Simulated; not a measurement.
**Calculated 97Mo NMR of the central transition for MoS2**

Cell: a Materials Project structure (computed, not necessarily an observed phase) whose atoms were relaxed with PBE, the cell held.

Space group P6_3/mmc (No. 194); a = 3.1854, c = 13.1784 Å, γ = 120.00°.

```csv
site,Wyckoff,site symmetry,x,y,z
Mo,2b,-6m2,0.0000,0.0000,0.2500
S,4f,3m.,0.3333,0.6667,0.3684
```

One atom of each set is listed.

Computed with an electronic-structure code: DFT, LDA, plane waves and PAW, scalar-relativistic, collinear spin, 420 eV cutoff, Γ-centred 11×11×3 k-points, Fermi–Dirac smearing 0.02 eV. Start moments as typed (μB): 2 on each Mo, none on the rest.

97Mo has I = 5/2 and Q = 255.0 mb (Pyykkö 2018); at 14.1 T its Larmor frequency is ν₀ = 40.1 MHz (from the bare nuclear moment; shielding lowers the observed one by a per cent or two). Only the quadrupole interaction is simulated: positions count from each site's isotropic chemical shift, and shift anisotropy, dipolar and J coupling are left out.

Simulated pattern of one Mo site (static powder, Gaussian broadening 40 kHz):

```tsv
offset (kHz)	height
-1246.5	0
-1182.1	9
-1117.7	100
-1053.3	58
-989.0	43
-924.6	36
-860.2	32
-795.8	29
-731.5	27
-667.1	26
-602.7	25
-538.3	24
-473.9	23
-409.6	23
-345.2	22
-280.8	22
-216.4	22
-152.1	22
-87.7	22
-23.3	21
41.1	17
105.4	17
169.8	18
234.2	19
298.6	21
362.9	22
427.3	26
491.7	30
556.1	41
620.4	71
684.8	7
749.2	0
```

**Question.** Which |C_Q| and η does the pattern imply?

**Answer.** The pattern spans 1776 kHz before broadening and its centre of gravity is at -341 kHz, which fixes P_Q; the places of the horns and steps fix η. That gives P_Q = 47.8 MHz, |C_Q| = 47.8 MHz and η = 0.00. The sign of C_Q can't be read from the pattern.

An axis of threefold or higher order runs through Mo, so V_zz lies along it and η is zero.

With ν_Q/ν₀ up to 0.18, terms beyond second order are no longer negligible.

At this cell the LDA pressure is -6 GPa, so with LDA the cell would shrink if it were relaxed. The largest force is 0.5 eV/Å, so the atoms aren't at the calculated equilibrium and relaxing them would move these values. Without spin–orbit coupling (the program notes it for Mo) the gradients can shift by some per cent, and by up to a factor of two, as the program warns. The start moments die out, and the run ends without spin.

Time and hardware: the run behind this (6 atoms in its input) needed 7.8 s (wall time) on 4 threads of Intel Xeon Platinum 8259CL (Skylake/Cascade Lake). The command was `dft run input.yaml --threads 4 --pin off --max-ram 10240MiB --backend cpu --events-out ev --progress --plain --runs-dir out`. The host was shared, so the time is rough. The program was a development build.
